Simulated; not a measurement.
Here is the system:

BP:
```
CELL_PARAMETERS angstrom
      0.00000     2.26832     2.26832
      2.26832     0.00000     2.26832
      2.26832     2.26832     0.00000
ATOMIC_POSITIONS crystal
  P  0.75000 0.75000 0.75000
  B  0.00000 0.00000 0.00000
```

This is the r²SCAN-relaxed structure.

### Question
All from r²SCAN (plane waves, PAW), unless another level is named. Estimate the Bader charges.

### Answer
P -0.64, B +0.64 e.

Space group F-43m (zinc blende). The r²SCAN relaxation kept the symmetry of its start.

Potentials: the later of the program's two PAW sets.
